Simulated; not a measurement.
Values for one crystal, relaxed and computed with plane-wave PAW r²SCAN; other levels are named.

| Item | Value |
|---|---|
| Volume per atom | 17.16 Å³ |
| Band gap | 2.97 eV (indirect) |
| Bulk modulus (Birch–Murnaghan fit) | 121 GPa |
| Conduction-band minimum | at Γ |
| Pressure derivative B′ | 4.4 |
| Smallest direct gap on the standard path | 3.07 eV |
| Electron effective mass | 1.1 mₑ (isotropic) |

Q: Which of these materials gives this?
A. BaTiO3, P4mm (Ti on 1b, Ba on 1a, O on 1b, O on 2c)
B. Gd2SO2, P-3m1 (Gd on 2d, O on 2d, S on 1a)
C. Cs2LiAlF6, P-3m1 (Cs on 2d, Li on 1a, Al on 1b, F on 6i)
D. PbS, rock salt

A: B, Gd2SO2, P-3m1 (Gd on 2d, O on 2d, S on 1a)

The workflow started from an entry of the Crystallography Open Database (COD, 293 K). Whether it is the stable phase at ambient conditions was not checked. Symmetry was held in the r²SCAN relaxation; whether a distortion lowers the energy is not shown. Magnetic state: ferromagnetic, which is not the ground state: at the same geometry, antiparallel moments on the two Gd sites gave a slightly lower energy and a wider gap (3.32 eV). Caveat: open 4f shells can settle in a state that is not the lowest. Other orbital occupations within this spin state were not tried. No Hubbard U is applied. Spin–orbit coupling is left out wherever it is not named.

Potentials: the later of the program's two PAW sets.
